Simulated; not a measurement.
## Two states of FeSb

```
Fe Sb
1.0
     5.60598    2.80299    2.80299
     2.80299    5.60598    2.80299
     2.80299    2.80299    5.60598
Fe Sb
2 2
Direct
  0.00000 0.00000 0.00000
  0.50000 0.50000 0.50000
  0.25000 0.25000 0.25000
  0.75000 0.75000 0.75000
```

Level: PBEsol, with U_eff = 5.05 eV on Fe d (all-electron-ortho-atomic projectors); 420 eV; 6×6×6 Γ-centred mesh; fermi-dirac occupations (width 0.0424 eV); the program, fixed geometry.

State A: Fe1 up, Fe2 up (collinear spin). State B: Fe1 up, Fe2 down (collinear spin).

**Question.** Compare the two self-consistent states.

**Answer.** State A is lower by 7.3 meV an atom at zero smearing. So small a gap isn't resolved on this mesh where a state is a metal.

```tsv
state	free energy (meV/atom)	largest moment in a small sphere (μB)	net moment (μB/cell)	gap on mesh (eV)	pressure (GPa)	largest force (eV/Å)
A	0.0	3.31	6.35	metal	-1.5	0.22
B	7.0	3.16	0.00	metal	-0.7	0.00
```

Origin: a known structure type with other elements, at an estimated volume, so it need not be a known compound. Caveats: the state breaks the symmetry of the cell; the k mesh is coarse if the cell is a metal.

Time and hardware: of two timed runs behind this (inputs of 4 atoms), the shorter took 76 s of wall time and the longer 4.8 min, on one thread (processor not recorded). The program was a development build.
